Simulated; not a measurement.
## Computed energy against volume: Mg2Ge (anti-fluorite)

Mg2Ge (anti-fluorite), conventional cell a = 6.367 Å, b = 6.367 Å, c = 6.367 Å, α = 90.00°, β = 90.00°, γ = 90.00°. The calculation uses the primitive cell of 3 atoms, to which meshes and values per cell refer.

Equation-of-state scan: isotropic scaling of the cell above, V₀ being its volume. Symmetry pins the atoms to their sites.

The numbers are results of r2SCAN (plane waves to 500 eV, PAW, scalar-relativistic), not measurements. k mesh 9×9×9 (Γ-centred), Fermi-Dirac smearing 0.05 eV. E stands for the smeared free energy. Compression counts positive. Mg2Ge was relaxed with its symmetry unable to fall. ΔE is measured from the relaxed starting cell.

```json
[
 {"a (Å)": "6.2371", "ΔE (eV/atom)": "0.0149", "P (GPa)": "3.90"},
 {"a (Å)": "6.2592", "ΔE (eV/atom)": "0.0102", "P (GPa)": "3.16"},
 {"a (Å)": "6.2810", "ΔE (eV/atom)": "0.0064", "P (GPa)": "2.47"},
 {"a (Å)": "6.3028", "ΔE (eV/atom)": "0.0035", "P (GPa)": "1.80"},
 {"a (Å)": "6.3244", "ΔE (eV/atom)": "0.0015", "P (GPa)": "1.17"},
 {"a (Å)": "6.3458", "ΔE (eV/atom)": "0.0004", "P (GPa)": "0.57"},
 {"a (Å)": "6.3671", "ΔE (eV/atom)": "0.0000", "P (GPa)": "-0.01"},
 {"a (Å)": "6.3883", "ΔE (eV/atom)": "0.0004", "P (GPa)": "-0.55"},
 {"a (Å)": "6.4093", "ΔE (eV/atom)": "0.0015", "P (GPa)": "-1.07"},
 {"a (Å)": "6.4301", "ΔE (eV/atom)": "0.0032", "P (GPa)": "-1.56"},
 {"a (Å)": "6.4509", "ΔE (eV/atom)": "0.0056", "P (GPa)": "-2.02"},
 {"a (Å)": "6.4715", "ΔE (eV/atom)": "0.0086", "P (GPa)": "-2.47"},
 {"a (Å)": "6.4920", "ΔE (eV/atom)": "0.0122", "P (GPa)": "-2.89"}
]
```

Key numbers:

Pressure at the smallest volume: 3.90 GPa
Energy cost of the largest compression: 14.9 meV/atom
Energy cost of the largest expansion: 12.2 meV/atom
Bulk modulus B₀ (third-order Birch-Murnaghan fit): 55.7 GPa
Pressure derivative B₀′ (fit): 4.1
Equilibrium volume of the fit: 21.51 Å³/atom
Pressure for 5 % compression (fit): 3.2 GPa

(Under strain, the slope of the energy per volume gives the stress and its curvature an elastic modulus.)
